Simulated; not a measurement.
Property card for Si2W

Si2W:
```cif
data_Si4W2
_chemical_formula_sum 'Si4 W2'
_space_group_name_H-M_alt 'P 1'
_space_group_IT_number 1
_cell_length_a 5.94723
_cell_length_b 5.00809
_cell_length_c 4.54673
_cell_angle_alpha 76.820
_cell_angle_beta 55.075
_cell_angle_gamma 48.105
loop_
_space_group_symop_operation_xyz
  'x, y, z'
loop_
_atom_site_label
_atom_site_type_symbol
_atom_site_fract_x
_atom_site_fract_y
_atom_site_fract_z
_atom_site_occupancy
Si1 Si 0.66407 0.33593 0.66407 1
Si2 Si 0.33593 0.66407 0.33593 1
Si3 Si 0.58593 0.91407 0.58593 1
Si4 Si 0.91407 0.58593 0.91407 1
W1 W 0.00000 0.00000 0.00000 1
W2 W 0.25000 0.25000 0.25000 1
```

Space group Fddd (No. 70); conventional cell a = 4.557 Å, b = 7.869 Å, c = 8.919 Å, α = β = γ = 90.00°.

Method: DFT-PBEsol with PAW potentials. The cell and atoms are relaxed at this level. Other levels are named where they apply.

**Cell and energy**

- Volume per atom: 13.33 Å³
- Density: 9.97 g/cm³
- Formation energy from the elements (no fitted shifts): -0.33 eV/atom

**Electronic structure**

- Electronic character: metallic (no gap)
- Density of states at the Fermi level: 0.30 states/eV per atom (mean over ±0.08 eV)
- Gap with spin–orbit coupling: none (metallic)

**Mechanics**

- Bulk modulus (Birch–Murnaghan fit): 230 GPa
- Pressure derivative B′: 4.5

**Phonons**

- Highest zone-centre frequency = 406 cm⁻¹
- Zone-centre stability = no imaginary mode at Γ

A made-up cell: these elements were put on the sites of a structure type; neither database checked (COD, Materials Project) lists it. It is not the phase usual at ambient conditions (space group No. 139). Symmetry was held in the PBEsol relaxation. No spin polarisation was allowed. As this level gives no gap, phonon frequencies hold no LO–TO term and depend on the k-mesh and smearing (Fermi–Dirac, 0.1 eV here). The references are the lowest solids computed at this level, not always the standard phases. Scalar-relativistic: spin–orbit coupling is off unless named, which matters more the heavier the elements.

Potentials: the earlier of the program's two PAW sets. The files were generated under PBE; for other functionals the program regenerates the frozen cores, and for LDA and PBEsol the local potential too.
